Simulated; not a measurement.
Si3Sn, ordered on the diamond lattice (R3m) with 4 atoms a cell (r2SCAN geometry), in the program:

```cif
data_structure
_symmetry_space_group_name_H-M 'R3m:H'
_symmetry_Int_Tables_number 160
_cell_length_a 4.0478
_cell_length_b 4.0478
_cell_length_c 19.9010
_cell_angle_alpha 90.000
_cell_angle_beta 90.000
_cell_angle_gamma 120.000
_cell_volume 282.39
loop_
_atom_site_label
_atom_site_type_symbol
_atom_site_symmetry_multiplicity
_atom_site_Wyckoff_symbol
_atom_site_fract_x
_atom_site_fract_y
_atom_site_fract_z
_atom_site_occupancy
Si1 Si 3 a 0.00000 0.00000 0.00613 1
Si2 Si 3 a 0.33333 0.66667 0.15985 1
Si3 Si 3 a 0.33333 0.66667 0.04201 1
Sn1 Sn 3 a 0.66667 0.33333 0.20867 1
```

G0W0@PBE with 354 empty bands, a screening cutoff of 140 eV and a 4×4×4 mesh (PAW, contour deformation) gives 0.652 eV over the mesh points, from a PBE gap of 0.207 eV; it sums over 367 bands with 337 plane waves in the screening and a wave cutoff of 420 eV. G0W0 here is at a finite number of bands, screening cutoff and k mesh, not at the basis limit. The calculation is spin-unpolarised, and the structure need not be a phase that has been made.

(1) Estimate the gap with starting point HSE06.

(2) Another run gave a Kohn-Sham gap of 0.207 eV and a G0W0 gap of 0.572 eV, summing over 367 bands with 337 plane waves in the screening and a wave cutoff of 420 eV. What was changed?

(3) Another run gave a Kohn-Sham gap of 0.207 eV and a G0W0 gap of 0.539 eV, summing over 165 bands with 141 plane waves in the screening and a wave cutoff of 420 eV. What was changed?

(4) Estimate the gap with starting point r2SCAN, with them a wave cutoff of 500 eV.

## Answers

(1) 0.858 eV (+0.206 eV), from a Kohn-Sham gap of 0.751 eV.

(2) Frequency model Godby-Needs pole. Only the quasiparticle gap differs.

(3) Empty bands 152, screening cutoff 80 eV. The counts of bands and plane waves show that both rose or fell; the cutoff follows only within a few eV.

(4) 0.740 eV (+0.088 eV), from a Kohn-Sham gap of 0.397 eV.

No spin-orbit coupling is included; it can move band edges with weight on the heavy atoms by tenths of an eV.

Cost: 5 timed runs behind this (inputs of 4 atoms) took 94 s to 11 min of wall time each (median 7.4 min), on 2 threads of Arm Neoverse V1. Launch command: `dft run input.yaml --threads 2 --pin off --max-ram 3686MiB --backend cpu --events-out ev --progress --plain --runs-dir out`. The hosts were shared, and the program was a development build.
